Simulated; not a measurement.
MoS2 (space group P-6m2)

```xyz
9
Lattice="3.1724 0.0000 0.0000 -1.5862 2.7474 0.0000 0.0000 0.0000 19.2401" Properties=species:S:1:pos:R:3 pbc="T T T"
Mo     0.0000     1.8316     0.0000
Mo     1.5862     0.9158    13.0215
Mo     1.5862     0.9158     6.2186
S      1.5862     0.9158     1.5557
S      1.5862     0.9158    17.6844
S      0.0000     1.8316    14.5777
S      0.0000     1.8316     4.6624
S      0.0000     1.8316     7.7743
S      0.0000     1.8316    11.4658
```

The slice is a (0001) plane (indices of the conventional cell) through the point (0.333, 0.667, 0.242) (fractional), spanned by u = [110] and v = [1 -1 0] in vectors of this cell: u (3.17 Å) and v (5.49 Å, at 90° to u). It covers one period; positions are fractions (u, v).

Method: r2SCAN+rVV10 (plane waves to 500 eV, PAW, scalar-relativistic). k mesh 12×12×2. These are valence fields of a PAW run, semicore shells included where kept as valence: close to a nucleus they are smooth pseudo fields. MoS2 is run without spin polarisation. MoS2 was relaxed with its symmetry unable to fall. This structure of MoS2 comes from the Materials Project and wasn't matched to a measured cell, so whether it has been observed is unchecked; the measured ambient cells at hand have space group No. 194.

Q: Predict the map of the electrostatic potential energy of an electron, from the cell's mean on the slice.

A: 
```
|xxxxxxxx..**##**..xxxxxx|
|xxxxxxxx==######==xxxxxx|
|xxxxxx--**######**--xxxx|
|..::++##############++::|
|%%%%%%%%##******##%%%%%%|
|@@@@%%##++::..::++##%%@@|
|@@@@##--xxxxxxxxxx--##@@|
|@@%%==xxxxxxxxxxxxxx==%%|
|%%##..xxxxxxxxxxxxxx..##|
|%%**  xxxxxxxxxxxxxx  **|
|##**..xxxxxxxxxxxxxx..**|
|####==xxxxxxxxxxxxxx==##|
|####**--xxxxxxxxxx--**##|
|########++::..::++######|
|****##%%%%%%%%%%%%%%##**|
|..::++##%%@@@@@@%%##++::|
|xxxxxx--##@@@@@@##--xxxx|
|xxxxxxxx==%%@@%%==xxxxxx|
|xxxxxxxx..##%%##..xxxxxx|
|xxxxxxxx  **%%**  xxxxxx|
```
Scale: ten equal steps from 2.58 (start of ' ') to 8.98 (end of '@'), in the order ' .:-=+*#%@'. Values: electrostatic potential energy of an electron, from the cell's mean, in eV. The map has 12 points along u (two characters each, u = 0 at the left) and 20 along v (v = 0 in the bottom row). Points within 1 Å of a nucleus are blanked (x), as the pseudised field means little there. The zero, the cell's mean, hangs on the PAW cores.
